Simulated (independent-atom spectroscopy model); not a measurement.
**RbTe₂O₆: X-ray fluorescence**

Material: RbTe₂O₆, density 5.181 g/cm³ (from a DFT-relaxed cell). Calculated with the Sherman equation for a thick sample under monochromatic light: primary fluorescence only, ideal detector. Only a fixed set of main lines is modelled (Kα, Kβ; from Sc Lℓ, Lη, Lα, Lβ1-4,6,15, Lγ1-3; from Gd Mα and Mβ, which are rough), and Siegbahn partners within 80 eV are merged at their weighted mean. Lines under 1 keV or 0.3 % are left out.

Conditions: 12 keV photons, incidence 60°, take-off 40° from the surface.

| energy (keV) | assignment | relative intensity | depth (μm) |
| --- | --- | --- | --- |
| 1.694 | Rb Lα1,2 | 1.1 | 0.61 |
| 1.752 | Rb Lβ1 | 0.59 | 0.66 |
| 3.335 | Te Lℓ | 2.8 | 2.1 |
| 3.606 | Te Lη | 1.4 | 2.5 |
| 3.768 | Te Lα1,2 | 100.0 | 2.8 |
| 4.029 | Te Lβ1 | 65.6 | 3.2 |
| 4.101 | Te Lβ3,4 | 36.8 | 3.4 |
| 4.173 | Te Lβ6 | 1.0 | 3.5 |
| 4.302 | Te Lβ2,15 | 18.0 | 3.7 |
| 4.572 | Te Lγ1 | 6.0 | 2.2 |
| 4.829 | Te Lγ2,3 | 4.5 | 2.0 |

The depth is the 1/e sampling depth of each line in this geometry.

No peak is listed for O: its lines are not excited, lie outside the range or fall under the cut.
